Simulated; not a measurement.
TiC2 (P-3m1), relaxed with PBE (plane waves, PAW): a = 2.6131 Å, b = 2.6131 Å, c = 4.2140 Å, α = 90.00°, β = 90.00°, γ = 120.00°.

| Item | Value |
|---|---|
| ΔH_f (eV/atom) | 0.46 |
| B₀ by P(V) fit (GPa) | 219 |

The same phase is relaxed and computed with r²SCAN in the same code. What are the cell and these values now?

a = b = 2.6069 Å, c = 4.1835 Å, α = β = 90.00°, γ = 120.00°.

* **ΔH_f (eV/atom)**: 0.43
* **B₀ by P(V) fit (GPa)**: 235

Typed or built starts, not in the databases checked: TiC2, P-3m1 (Ti on 1a, C on 2d). All cells were relaxed under the symmetry of their starts (and spin orders); stability against distortions was not tested throughout. Named crystals with no word on spin ran without spin polarisation.

Potentials: the earlier of the program's two PAW sets. The files were generated under PBE; for other functionals the program regenerates the frozen cores, and for LDA and PBEsol the local potential too.

The program is a plane-wave DFT code.

Formation energies count from the lowest solids of the elements computed at the same level, not from gases.
